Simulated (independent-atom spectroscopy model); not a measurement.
Calculated: angle-resolved photoelectron peak ratio of a uniform film on a substrate, with effective attenuation lengths from TPP-2M inelastic mean free paths (nominal band gaps) corrected for elastic scattering by the single-scattering albedo, Dirac-Hartree-Slater cross sections, magic-angle geometry in the dipole approximation. Angles are from the surface normal. Film CaF₂ (3.1 g/cm³) on Si (2.33 g/cm³), photon energy 1486.7 eV, peaks F 1s (film) and Si 2s (substrate).

Attenuation lengths: 2.09 nm for the film peak in the film, 3.26 nm for the substrate peak in the film and 2.75 nm in the substrate.

Task: The model is R = R∞·[1 − exp(−d/(L_f cos θ))]/exp(−d/(L_s cos θ)), with L_f and L_s the lengths of the film and substrate peaks in the film, and R∞ = 3.378 the ratio of the two bulk signals. How thick is the film?

```tsv
emission angle (°)	film/substrate ratio
0	1.44
10	1.47
20	1.54
30	1.69
40	1.93
45	2.10
50	2.34
55	2.66
```

Result: d = 0.84 nm. At normal emission 1 − exp(−d/L_f) = 0.330 and exp(−d/L_s) = 0.773, which gives R ≈ 1.44.
